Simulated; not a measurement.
A run. Input:

Input:
```yaml
crystal:
  lattice:
    - [-1.5772658951, 1.5772658951, 1.5772658951]
    - [1.5772658951, -1.5772658951, 1.5772658951]
    - [1.5772658951, 1.5772658951, -1.5772658951]
  atoms:
    - { symbol: W, position: [0.0, 0.0, 0.0] }
kpoints:
  mp_grid: { grid: [18, 18, 18] }
  band_path:
    path:
      - [[0.0, 0.0, 0.0], [0.5, -0.5, 0.5], [0.0, 0.0, 0.5], [0.0, 0.0, 0.0], [0.25, 0.25, 0.25], [0.5, -0.5, 0.5]]  # Γ-H-N-Γ-P-H
      - [[0.25, 0.25, 0.25], [0.0, 0.0, 0.5]]  # P-N
    npoints: 18
basis: { xc_grid: 2 }
hamiltonian:
  xc: pbesol
  pseudopotentials: { paw: { folder: ./paw }, kind: paw }
scf:
  n_extra_bands: 8
  convergence: { dr2_threshold: 0.0000000001 }
  occupations: { method: gaussian, width: 0.1 }
checkpoint: { write: metal.run }
output:
  forces: true
  stress: true
  eigenvalues: true
  cutoff_correction: 700 eV
  dos:
    e_range: [-15.0, 12.0]
    de: 0.05
    nscf_kmesh: { grid: [28, 28, 28] }
    projected: { site_lists: { cell: [W] } }
```

Output (shortened):

```
Pseudopotential: W, paw, valence charge 14
Functional definition: PBEsol
Crystal: 1 atoms, lattice volume = 15.695 Å³
Basis set: ecut = 420 eV, 321 PW (Γ), exchange–correlation on 40×40×40 points (8 copies of the dense FFT grid, shifted against one another)
Bands: 15, of which v1, the nominal top of the filled ones, is band 7 counted from 1 (6 counted from 0)
Symmetry: 48 space group operations
Space group: Im-3m (ITA 229), of the structure as read, at distance tolerance 2.5e-5 Å
k-points: 195 of 5832
SCF iter   1: F=—  HF=-10257.796513 eV  |F-HF|=—  |Δ(HF+E_count)|=         —  Δρ=6.35e-2  dr2=5.39e-1  ethr=3.10e-3  ⟨swp⟩=5.0  Hψ=13558  notcnv=0
preconditioner: auto → none
SCF iter   2: F=—  HF=-10257.589256 eV  |F-HF|=—  |Δ(HF+E_count)|=   2.07e-1  Δρ=2.29e-2  dr2=3.55e-2  ethr=3.10e-3  ⟨swp⟩=2.1  Hψ=5696  notcnv=0  defer=389
SCF iter   3: F=—  HF=-10257.579647 eV  |F-HF|=—  |Δ(HF+E_count)|=   9.61e-3  Δρ=6.53e-3  dr2=2.03e-3  ethr=2.54e-4  ⟨swp⟩=2.1  Hψ=2973  notcnv=0  defer=389
SCF iter   4: F=—  HF=-10257.579167 eV  |F-HF|=—  |Δ(HF+E_count)|=   4.81e-4  Δρ=2.05e-4  dr2=1.85e-6  ethr=1.45e-5  ⟨swp⟩=1.0  Hψ=2536  notcnv=0  defer=389
SCF iter   5: F=—  HF=-10257.579165 eV  |F-HF|=—  |Δ(HF+E_count)|=   1.84e-6  Δρ=3.40e-5  dr2=9.82e-8  ethr=1.32e-8  ⟨swp⟩=2.0  Hψ=3905  notcnv=0  defer=389
SCF iter   6: F=-10257.579165 eV  HF=-10257.579165 eV  |F-HF|=3.64e-11  |Δ(HF+E_count)|=   3.88e-8  Δρ=1.21e-6  dr2=9.31e-11  ethr=1.00e-12  ⟨swp⟩=7.3  Hψ=13527  notcnv=0
SCF 1 converged in 6 iterations: F = -10257.579165 eV  dr2 = 9.31e-11
NSCF: frozen V_eff on 110 k-points
NSCF: frozen V_eff on 624 k-points
SCF converged after 6 iterations
Free energy (F): -10257.579165 eV
Harris-Foulkes:  -10257.579165 eV  (|F-HF|=3.64e-11)
Internal energy: -10257.575738 eV  (E = F + TS)
E sigma→0 (E₀):  -10257.577452 eV
Entropy (-TS):   -0.003426 eV (-3.426 meV/atom)
Estimated correction to a cutoff of 700 eV: -0.001500 eV
Fermi energy:    22.493925 eV
--- Per-component energies (eV) ---
  E_band       = -82.955138
  E_kinetic    = 422.221373
  E_local      = -537.150692  (includes V_loc(G=0)·N_el)
  E_nonlocal   = -22.810832
  E_hartree    = 225.432866
  E_xc         = -266.163750
  E_vxc        = -231.439092  (∫ρ·V_xc dr)
  E_paw        = -8451.332400  (= ΣΔE_a)
  E_vpaw       = -164.641566  (= ΣTr[D̂ρ^β])
  E_aug_tail   = 0.000148  (compensation charges beyond the density's cutoff)
  E_ewald      = -1627.994310
  E_core_change = 0.221858  (= ΣΔE_core)
  E_smearing   = -0.003426  (= −TS)
  E_closure    =  0.000000  (closes the sum)
  Σ components = -10257.579165   (vs F -10257.579165, Δ=0.00e0)
  [band-id]    e_kinetic+e_local+e_nonlocal+2·e_hartree+e_vxc+e_vpaw+e_augmentation_tail = -82.954928   (vs E_band -82.955138, Δ=2.10e-4)
--- Forces (eV/Å), atoms counted from 1 ---
  atom   1  W      0.00000000     0.00000000     0.00000000
  max |Σ_I F_I| component: 0.0 eV/Å
--- Stress (GPa, compression-positive) ---
       -0.000688       0.000000       0.000000
        0.000000      -0.000688       0.000000
        0.000000       0.000000      -0.000688
  P = ⅓ Tr σ = -0.0007 GPa (-0.007 kbar)
--- Band table (eV; the first three rows and the last of 195) ---
  k-point 0: bands = ["-51.5903", "-15.1344", "-15.1344", "-15.1344", "12.7940", "21.2416", "21.2416", "21.2416", "24.7530", "24.7530", "37.0370", "37.0370", "37.0370", "49.4469", "49.4469"]
  k-point 1: bands = ["-51.5861", "-15.1783", "-15.1480", "-15.1346", "12.9464", "21.1489", "21.2218", "21.3889", "24.6025", "24.7544", "37.1674", "37.2919", "37.4146", "47.9602", "48.8013"]
  k-point 2: bands = ["-51.5739", "-15.3035", "-15.1871", "-15.1353", "13.3861", "20.8928", "21.1342", "21.8260", "24.2812", "24.7658", "37.4965", "38.0332", "38.3817", "45.9723", "47.3222"]
  k-point 194: bands = ["-51.3444", "-16.0719", "-16.0719", "-16.0719", "16.5651", "16.5651", "27.7495", "27.7495", "27.7495", "30.8288", "30.8288", "30.8288", "38.7329", "45.9495", "45.9495"]
```

Cost: very roughly 9 core-seconds on shared cores.

The PBEsol relaxation kept the symmetry of its start. The run is not spin-polarised. Scalar-relativistic: spin–orbit coupling is off unless named, which matters more the heavier the elements.

Potentials: the earlier of the program's two PAW sets. The files were generated under PBE; for other functionals the program regenerates the frozen cores, and for LDA and PBEsol the local potential too.

The program is a plane-wave DFT code.
